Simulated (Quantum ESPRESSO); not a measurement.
pw.x input (Quantum ESPRESSO 7.5; PBE, PseudoDojo standard norm-conserving files, scalar-relativistic):

```
&CONTROL
  calculation = 'scf'
  pseudo_dir = './pseudo'
  outdir = './out'
  tprnfor = .true.
  tstress = .true.
/
&SYSTEM
  ibrav = 0
  nat = 4
  ntyp = 3
  ecutwfc = 102.0
  ecutrho = 408.0
  occupations = 'smearing'
  smearing = 'fd'
  degauss = 0.002
  nbnd = 37
/
&ELECTRONS
  conv_thr = 4e-10
/
ATOMIC_SPECIES
S 32.0600 S.upf
Se 78.9710 Se.upf
Cd 112.4140 Cd.upf
CELL_PARAMETERS angstrom
  4.211870514184   0.000000000000   0.000000000000
 -2.105935257092   3.647586862734   0.000000000000
  0.000000000000   0.000000000000   6.871492030000
ATOMIC_POSITIONS crystal
S   0.000000000000   0.000000000000   0.121505983200
Se   0.333333333333   0.666666666667   0.626821161300
Cd   0.000000000000   0.000000000000   0.488905031100
Cd   0.333333333333   0.666666666667   0.010767824500
K_POINTS automatic
9 9 4 0 0 0
```

End of the output:

```

[...]
     the Fermi energy is     7.9612 ev
!    total energy              =    -965.99759767 Ry
     estimated scf accuracy    <          3.6E-10 Ry
     smearing contrib. (-TS)   =      -0.00000000 Ry
     internal energy E=F+TS    =    -965.99759767 Ry
     The total energy is F=E-TS. E is the sum of the following terms:
     one-electron contribution =    -655.08934784 Ry
     hartree contribution      =     338.94241653 Ry
     xc contribution           =    -151.70220912 Ry
     ewald contribution        =    -498.14845724 Ry
     convergence has been achieved in  10 iterations
     Forces acting on atoms (cartesian axes, Ry/au):
     atom    1 type  1   force =     0.00000000   -0.00000000   -0.00064193
     atom    2 type  2   force =     0.00000000    0.00000000    0.00077520
     atom    3 type  3   force =     0.00000000    0.00000000   -0.00048565
     atom    4 type  3   force =     0.00000000    0.00000000    0.00035238
     Total force =     0.001172     Total SCF correction =     0.000137
     SCF correction compared to forces is large: reduce conv_thr to get better values
     Computing stress (Cartesian axis) and pressure
          total   stress  (Ry/bohr**3)                   (kbar)     P=       29.57
   0.00019925   0.00000000   0.00000000           29.31        0.00        0.00
   0.00000000   0.00019925   0.00000000            0.00       29.31        0.00
   0.00000000   0.00000000   0.00020461            0.00        0.00       30.10
```
In a gapped system the printed Fermi energy is only some level inside the gap.

Spin-orbit coupling is not included.

Geometry relaxed with PBEsol.
